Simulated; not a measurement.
**RaZrO3: from the Kohn–Sham to the quasiparticle gap**

```
Ra Zr O
1.0
     4.26645    0.00000    0.00000
     0.00000    4.26645    0.00000
     0.00000    0.00000    4.26645
Ra Zr O
1 1 3
Cartesian
  0.0000 0.0000 0.0000
  2.1332 2.1332 2.1332
  0.0000 2.1332 2.1332
  2.1332 2.1332 0.0000
  2.1332 0.0000 2.1332
```

Plane waves and PAW to 600 eV, scalar-relativistic (no spin–orbit coupling), 4×4×4 k-mesh, no spin polarisation.

Task: The PBE gap on this mesh is 3.17 eV. What does G0W0 make of it (Godby–Needs plasmon pole, bands and screening to 140 eV)?

Result: 4.51 eV.

All runs:

```csv
start,bands and screening to,empty bands,frequency model,start gap (eV),G0W0 gap (eV),ε∞ (x / y / z where they differ),levels in doubt,core-seconds
PBE,80 eV,126,Godby–Needs plasmon pole,3.17,4.49,4.9,0,120
PBE,140 eV,292,Godby–Needs plasmon pole,3.17,4.51,4.8,0,360
LDA,140 eV,292,Godby–Needs plasmon pole,3.06,4.62,5.0,0,350
PBE,140 eV,292,contour deformation,3.17,4.55,4.8,0,330
```

In the linearised form a quasiparticle level is E + Z·(Σx + Σc − vxc), with Σc taken at E. Top filled level at k = (-0.50, -0.50, -0.50): 10.942 + 0.7698 × (-25.389 + 4.427 + 20.268) = 10.408 eV. Lowest empty level at k = (0.00, 0.00, 0.00): 14.108 + 0.8291 × (-9.661 − 4.678 + 15.326) = 14.926 eV. The first moves by -0.53 eV and the second by +0.82 eV, which opens the gap. With all else alike, changing the cutoff for bands and screening from 80 eV to 140 eV moves the gap by +0.02 eV; changing the starting functional from PBE to LDA moves the gap by +0.11 eV; changing the frequency model from Godby–Needs plasmon pole to contour deformation moves the gap by +0.04 eV. Of 5 runs of this kind 1 is left out: 1 didn't converge.

Caveats: core times come from shared hosts and scatter; gaps and ε∞ are on a coarse mesh; its cell was relaxed in this study with PBE, without a dispersion term; screening past the cutoff is left out, which narrows the gap; spin–orbit coupling is left out; the structure is a database's computed cell or a hypothetical one, not a measured crystal.

Hardware for the timed runs behind this: 4 threads of Intel Xeon Platinum 8488C (Sapphire Rapids). The machines were shared with other jobs. The program was a development build.
